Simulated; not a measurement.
ErSb:
```
CELL_PARAMETERS angstrom
      0.00000     3.08488     3.08488
      3.08488     0.00000     3.08488
      3.08488     3.08488     0.00000
ATOMIC_POSITIONS crystal
  Er 0.00000 0.00000 0.00000
  Sb 0.50000 0.50000 0.50000
```
The run started spin-polarised and ended ferromagnetic, with 2.95 μB per cell.

Relaxed with r²SCAN. Special points in fractions of this cell's reciprocal vectors: Γ (0.000, 0.000, 0.000); X (0.500, 0.000, 0.500); U (0.625, 0.250, 0.625); K (0.375, 0.375, 0.750); L (0.500, 0.500, 0.500); W (0.500, 0.250, 0.750).

Question: List the band energies nearest the Fermi level at these points for the unnamed program at the r²SCAN level (PAW).

Answer: In eV from the Fermi level; about four levels below and three above (degenerate sets whole), none deeper than 8.9 eV; points with the same levels are listed once.

| k | below | above |
|---|---|---|
| Γ ↑ | -4.75 -4.75 -4.74 -4.62 | 0.88 0.91 0.91 |
| X ↑ | -3.06 -0.75 -0.72 -0.09 | 2.74 3.06 4.38 4.38 |
| U ↑ | -4.64 -2.83 -2.79 -1.33 | 1.40 3.84 3.88 |
| K ↑ | -4.65 -2.81 -2.80 -1.35 | 1.40 3.84 3.88 |
| L ↑ | -4.63 -4.50 -1.80 -1.79 | 3.60 3.61 3.72 |
| W ↑ | -4.65 -2.49 -2.49 -2.40 | 2.90 2.90 2.97 |
| Γ ↓ | -3.64 -3.64 -3.62 -3.41 -0.37 | 0.14 0.14 1.00 1.00 |
| X ↓ | -3.45 -2.95 -0.97 -0.66 | 0.08 0.09 0.16 |
| U ↓ | -3.44 -2.76 -2.69 -1.24 | 0.04 0.11 0.15 |
| K ↓ | -3.46 -2.69 -2.68 -1.36 | 0.07 0.12 0.25 |
| L ↓ | -3.55 -3.43 -1.69 -1.68 | 0.07 0.11 0.17 |
| W ↓ | -3.46 -2.40 -2.39 -2.32 | 0.06 0.12 0.18 |

Space group Fm-3m (rock salt). The first step of the workflow began from a Materials Project structure, measured or hypothetical; the Crystallography Open Database files this formula in space group No. 225, but the cells were not matched. Whether it is the stable phase at ambient conditions was not checked. The cell keeps a stress of up to 0.2 GPa. The r²SCAN relaxation kept the symmetry of its start; whether a distortion lowers the energy is not shown. Magnetic state: ferromagnetic, the only order run, not a proven ground state. The cell computed holds one magnetic atom, so no antiferromagnetic order was within reach. The 4f shell is in the valence, and the state reached may lie above the lowest one. The 4f occupation reached breaks the cubic symmetry of the lattice, so levels at U and K, which are equivalent points in a cubic crystal, differ here, and levels degenerate by cubic symmetry split. Other orbital occupations within this spin state were not tried. No Hubbard U is applied. Spin–orbit coupling is left out wherever it is not named.

Potentials: the later of the program's two PAW sets.
